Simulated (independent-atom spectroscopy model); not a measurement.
Simulated ion backscattering from a thin film (Rutherford cross sections with L'Ecuyer screening, mean atomic weights, no energy loss or resonances); ideal resolution, and atoms about as light as the ion give no peak. Conditions: 2.3 MeV ⁴He ions, scattering angle 170°.

Question: Which composition gives this spectrum?

```tsv
energy (keV)	relative intensity
169	0.059
834	4.9
2055	100.0
2118	84.9
```

In this model the signal per atom, relative to the largest, is 0.000693 for the peak at 169, 0.00964 for the peak at 834, 0.589 for the peak at 2055, 1.00 for the peak at 2118.

A. Li₂Pr₂IrO₇
B. LiPr₂IrO₆
C. Li₂Pr₂IrO₆
D. Li₂Pr₃Ir₂O₄

Answer: B. Assignments: 169 Li, 834 O, 2055 Pr, 2118 Ir. Intensity over signal per atom gives Li 0.059/0.000693 ≈ 85, O 4.9/0.00964 ≈ 510, Pr 100.0/0.589 ≈ 170, Ir 84.9/1.00 ≈ 85, in the ratio 1 : 6 : 2 : 1.
